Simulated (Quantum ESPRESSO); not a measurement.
Field gradients of LuBrO from the PAW reconstruction of the field gradient on a scalar-relativistic PBE ground state (a modified build of Quantum ESPRESSO, JTH datasets), 22.5 Ha, k-mesh 6×6×3 through Γ:

```
LuBrO
1.0
    3.72589     0.00000     0.00000
    0.00000     3.72589     0.00000
    0.00000     0.00000     8.74631
Lu Br O
2 2 2
Direct
  0.00000   0.50000   0.37604
  0.50000   0.00000   0.62396
  0.50000   0.00000   0.18643
  0.00000   0.50000   0.81357
  0.00000   0.00000   0.50000
  0.50000   0.50000   0.50000
```
The geometry is a computed Materials Project entry, not a measured one. It is LuBrO in P4/nmm; whether this form has been observed was not checked. Stability against distortions was not tested. Forces on the atoms reach 2.02 eV/Å at this level. The layers lie 3.3 Å apart; this gap hangs on dispersion, and neither it nor the stacking was checked against the measured crystal. The run has no spin polarisation.

Vzz is the sum of three terms, each taken along its main axis: the smooth valence density, the ions (nucleus and frozen core) with the augmentation charges of all other spheres, and the all-electron minus smooth density in the atom's own sphere. The split hangs on the datasets.  Cores are frozen. Against all-electron runs on small test molecules, this scheme's |Vzz| missed by −5 % on Br, −2 to +6 % on O. Lu had no test against all-electron runs. Spin–orbit coupling is left out, a limit on Lu.

```json
[
 {"site": "Lu (atoms 1, 2)", "smooth valence density": "0.265", "ions and other spheres": "-0.269", "own sphere": "…", "Vzz (a.u.)": "…"},
 {"site": "Br (atoms 3, 4)", "smooth valence density": "-0.134", "ions and other spheres": "0.115", "own sphere": "…", "Vzz (a.u.)": "…"},
 {"site": "O (atoms 5, 6)", "smooth valence density": "0.500", "ions and other spheres": "-0.484", "own sphere": "…", "Vzz (a.u.)": "…"}
]
```

Problem. Fill in the missing entries.

Solution. 
- Lu (atoms 1, 2), own sphere: 2.208
- Lu (atoms 1, 2), Vzz (a.u.): 2.204
- Br (atoms 3, 4), own sphere: -0.804
- Br (atoms 3, 4), Vzz (a.u.): -0.824
- O (atoms 5, 6), own sphere: 0.080
- O (atoms 5, 6), Vzz (a.u.): 0.096
